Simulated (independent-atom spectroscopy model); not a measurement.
Calculated for a thin film: kinematic factor at the mean atomic weight, Rutherford cross section in the laboratory frame with L'Ecuyer screening, area = atoms × cross section. Energy loss, isotope splitting and nuclear resonances are left out, resolution is ideal, and atoms about as light as the ion give no peak. Conditions: 0.3 MeV ¹H ions, scattering angle 170°.

Question: Which composition gives this spectrum?

```csv
energy (keV),relative intensity
167.9,0.14
280.3,71.4
283.9,100.0
```

In this model the signal per atom, relative to the largest, is 0.00857 for the peak at 167.9, 0.714 for the peak at 280.3, 1.00 for the peak at 283.9.

A. Li₂Co₅Ge₇
B. Li₂Co₆Ge₇
C. LiCo₆Ge₆
D. Li₂Co₅Ge₄

Answer: C. Assignments: 167.9 Li, 280.3 Co, 283.9 Ge. Intensity over signal per atom gives Li 0.14/0.00857 ≈ 17, Co 71.4/0.714 ≈ 100, Ge 100.0/1.00 ≈ 100, in the ratio 1 : 6 : 6.
